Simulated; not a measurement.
NaBr (rock salt, Fm-3m) at seven volumes, DFT-PBE with PAW potentials, scaled uniformly. One row is withheld.

| V (Å³/atom) | P (GPa) | gap on the k-mesh (eV) |
|---|---|---|
| 25.005 | ? | ? |
| 25.829 | 1.39 | 4.25 |
| 26.654 | 0.64 | 4.15 |
| 27.478 | 0.01 | 4.07 |
| 28.302 | -0.53 | 3.99 |
| 29.127 | -0.98 | 3.91 |
| 29.951 | -1.36 | 3.84 |

Task: Fit the shown pressures and predict the withheld one.

Result: P = (3/2)B₀(x^(7/2) − x^(5/2))[1 + (3/4)(B′ − 4)(x − 1)] with x = (V₀/V)^(2/3). Least squares on the six rows gives V₀ = 27.488 Å³/atom, B₀ = 19.3 GPa, B′ = 4.63. At V = 25.005, x = 1.0652 and P = 2.28 GPa. The run itself gave 2.28 GPa.

Task: Do the same for the gap.

Result: A parabola in y = ln(V/V₀) gives E_g = 4.07 + (-2.8)y + (2)y² eV; at y = -0.0947 that is 4.35 eV. The run gave 4.35 eV.

The cell was relaxed with PBE under the symmetry of its start; phonons on a q-mesh show no instability. Scalar-relativistic: spin–orbit coupling is off unless named, which matters more the heavier the elements.

Potentials: the later of the program's two PAW sets.
